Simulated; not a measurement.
Relaxed hypothetical Al$_{2}$O$_{3}$ (space group Cc):

```xyz
10
Lattice="4.9112 -2.7651 0.0000 4.9112 2.7651 0.0000 -3.0915 0.0000 4.7871" Properties=species:S:1:pos:R:3 pbc="T T T"
Al    -0.7914     0.4237     2.4762
Al     0.7544    -0.4237     0.0826
Al     5.7852     0.3083     2.3563
Al     4.2394    -0.3083     4.7499
O     -1.1414     0.7904     4.2351
O      0.4043    -0.7904     1.8416
O      5.9024     0.0204     4.1338
O      7.4481    -0.0204     1.7402
O      3.1866     0.9023     4.1521
O      4.7323    -0.9023     1.7585
```

A phonon eigenvector at Γ is frozen into this cell: atom i moves by Q times the vector below, so Q is the largest atomic displacement, in Å. The cell is held.

```json
[
 {"atom": "Al1", "x": "0.667", "y": "-0.180", "z": "0.723"},
 {"atom": "Al2", "x": "-0.667", "y": "-0.180", "z": "-0.723"},
 {"atom": "Al3", "x": "0.151", "y": "0.098", "z": "-0.362"},
 {"atom": "Al4", "x": "-0.151", "y": "0.098", "z": "0.362"},
 {"atom": "O5", "x": "-0.482", "y": "0.162", "z": "0.405"},
 {"atom": "O6", "x": "0.482", "y": "0.162", "z": "-0.405"},
 {"atom": "O7", "x": "-0.446", "y": "-0.189", "z": "-0.373"},
 {"atom": "O8", "x": "0.446", "y": "-0.189", "z": "0.373"},
 {"atom": "O9", "x": "0.338", "y": "0.164", "z": "-0.455"},
 {"atom": "O10", "x": "-0.338", "y": "0.164", "z": "0.455"}
]
```

The numbers are results of PBE (plane waves to 420 eV, PAW, scalar-relativistic), not measurements. k mesh 7×7×7 (Γ-centred), Fermi-Dirac smearing 0.05 eV. E stands for the smeared free energy. Al2O3 was placed on the given prototype; in this space group it isn't among the measured cells at hand, so it is a hypothetical phase, unless it forms under other conditions; the measured ambient cells at hand have space group No. 167. Al2O3 was relaxed with its symmetry unable to fall. The zero of ΔE is the undisplaced structure.

The scan covers Q from -0.100 to 0.100 Å in 13 points.

Question: Which space group does the distorted structure have?

Answer: P1 (No. 1), lowered from Cc.

Question: Is this a single well or a double well?

Answer: A single well with its minimum at or next to zero displacement.

Question: Is the energy the same for equal positive and negative displacements?

Answer: Even: the same for both signs.

Question: What is the energy change at Q = 0.100 Å?

Answer: 149.3 meV/cell.

Question: What harmonic wavenumber does the curvature at Q = 0 give?

Answer: 285 cm⁻¹.

(A displaced cell: forces are minus the slopes of the energy, force constants its curvatures, and phonons follow from these.)
